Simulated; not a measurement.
# How far is this LuTe₃ from the hull?

Level of theory: DFT PBE, scalar-relativistic, plane waves, PAW. All cells share a 420 eV cutoff and Γ-centred k meshes spaced at most about 0.3 Å⁻¹ (about 0.25 or finer for metals, 2π included). No spin polarisation.

The zero of energy is the elements' standard structures at the same level; no fitted shifts are applied.

These are static total energies at zero pressure. These runs have no spin–orbit coupling, which can matter for Te. In LuTe3 P6/mmm an odd number of electrons in the primitive cell allows no gap without spin; a larger cell or a magnetic state could open one. The reference form of Te is held partly by dispersion forces, which this level lacks.

The competitors are the elements and 6 reference phases of this chemical system (from databases or known types: Lu11Te4, Lu2Te3, Lu7Te, Lu8Te, LuTe, LuTe3), relaxed at the same level; other known phases may be missing.

The candidate was reached from: random cell.

```cif
data_structure
_symmetry_space_group_name_H-M 'P6/mmm'
_symmetry_Int_Tables_number 191
_cell_length_a 6.2231
_cell_length_b 6.2231
_cell_length_c 3.6546
_cell_angle_alpha 90.000
_cell_angle_beta 90.000
_cell_angle_gamma 120.000
_cell_volume 122.57
loop_
_atom_site_label
_atom_site_type_symbol
_atom_site_symmetry_multiplicity
_atom_site_Wyckoff_symbol
_atom_site_fract_x
_atom_site_fract_y
_atom_site_fract_z
_atom_site_occupancy
Lu1 Lu 1 b 0.00000 0.00000 0.50000 1
Te1 Te 3 f 0.50000 0.00000 0.00000 1
```

The lowest competing mixture at this composition:

| phase | space group | source | share of atoms | ΔE_f (eV/atom) |
| --- | --- | --- | --- | --- |
| Te | - | element | 0.3750 | 0.000 |
| Lu2Te3 | Fddd (No. 70) | Materials Project | 0.6250 | -1.314 |

Task: What are the hull's energy here, the candidate's formation energy and its margin?

Result: The hull lies at -0.821 eV/atom, the weighted sum of the last column. The candidate has -0.085 eV/atom, which is 0.74 eV/atom above it. The candidate matches no cell in the subsets of the Crystallography Open Database and the Materials Project at hand. A phase this far over the hull is unlikely to be made.
